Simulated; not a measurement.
**From formation energies to a reaction energy: BiSb2Se**

Computed with an electronic-structure code, DFT PBE, scalar-relativistic, plane waves, PAW. All cells share a 420 eV cutoff and Γ-centred k meshes spaced at most about 0.3 Å⁻¹ (about 0.25 or finer for metals, 2π included). No spin polarisation.

Energies over the elements count from the elements' standard structures at the same level, with no fitted energy shifts.

All energies are static (0 K, no zero-point motion). No dispersion correction is applied, so the spacing and binding between layers, chains or molecules are poorly described (Bi2Se3 R-3m). Spin–orbit coupling, which can matter for Bi and Sb, is left out. The reference form of Se is held partly by dispersion forces, which this level lacks.

A trial structure of BiSb2Se (reached from: NiAuO2 type (P6_3/mmc); relaxed: space group P6_3/mmc (No. 194), a = 4.891 Å, c = 16.153 Å) has a formation energy of 0.280 eV/atom. At its composition the lowest mixture among the elements and 11 reference phases computed alike (others may be missing) consists of these:

| phase | source | ΔE_f (eV/atom) |
| --- | --- | --- |
| Sb (solid) | element | -0.002 |
| BiSb (R3m) | Materials Project | -0.008 |
| Bi2Se3 (R-3m) | Materials Project | -0.392 |

The lowest database cell of Sb (-0.002) lies slightly below the reference, hence the non-zero entry.

Task: Write the balanced decomposition and find its energy per atom, per formula unit and per mole of formula units.

Result: Balancing Bi, Sb and Se gives 3 BiSb2Se → 5 Sb + BiSb + Bi2Se3. The left side holds 12 atoms, and the products take 5/12 (Sb), 2/12 (BiSb) and 5/12 (Bi2Se3) of them. The mixture therefore lies at 5/12 × (-0.002) + 2/12 × (-0.008) + 5/12 × (-0.392) = -0.166 eV/atom. The reaction energy is -0.166 − (0.280) = -0.446 eV/atom. Times 4 atoms that is -1.784 eV per BiSb2Se, and times 96.485 it is -172 kJ per mole of BiSb2Se. Decomposition is downhill, so the trial structure is unstable against this mixture.
